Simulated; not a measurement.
A starting guess for Tc:

```xyz
2
Lattice="2.7400 0.0000 0.0000 -1.3700 2.3729 0.0000 0.0000 0.0000 4.3950" Properties=species:S:1:pos:R:3 pbc="T T T"
Tc     0.0000     1.5819     3.2962
Tc     1.3700     0.7910     1.0987
```

**Question.** What pressure does r²SCAN (plane waves, PAW) find here?

**Answer.** -1.9 GPa.

**Question.** Cell and atoms are relaxed under the start's symmetry. What changes?

**Answer.** The volume shrinks by 0.6 % and the energy changes by -1 meV/atom; space group P6_3/mmc. Structure at the end of this first relaxation, on a 14×14×8 k-mesh:
```xyz
2
Lattice="2.7354 0.0000 0.0000 -1.3677 2.3689 0.0000 0.0000 0.0000 4.3829" Properties=species:S:1:pos:R:3 pbc="T T T"
Tc     0.0000     1.5793     3.2872
Tc     1.3677     0.7896     1.0957
```

Symmetry was held in the r²SCAN relaxation. No spin polarisation was allowed.

Potentials: the earlier of the program's two PAW sets. The files were generated under PBE; for other functionals the program regenerates the frozen cores, and for LDA and PBEsol the local potential too.
